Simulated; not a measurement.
Task: Monolayer AuRh$_{2}$ (P6/mmm in the vacuum cell, 3 atoms; Au with 6 neighbours, Rh with 6 neighbours) is relaxed with DFT-r²SCAN+D4 with PAW potentials. What in-plane lattice and thickness result?

Result: a = 4.514 Å; 0.00 Å between the outermost nuclei.

Electronic character: metallic. Work function: 5.64 eV. Magnetic order: ferromagnetic. Net moment: 0.73 μB per atom.

The layer was typed in or built on a layer type; whether it exists free-standing was not checked. It is flat by the symmetry kept. The cell was relaxed with r²SCAN+D4 under the symmetry of its start; its stability against distortions is not shown here. Magnetic state: ferromagnetic, not a proven ground state. A start with alternating moments lost them and ended non-magnetic and higher in energy. Other orbital occupations within this spin state were not tried. The pairwise dispersion correction was not fitted to metals. Spin–orbit coupling is left out wherever it is not named.

Potentials: the later of the program's two PAW sets.
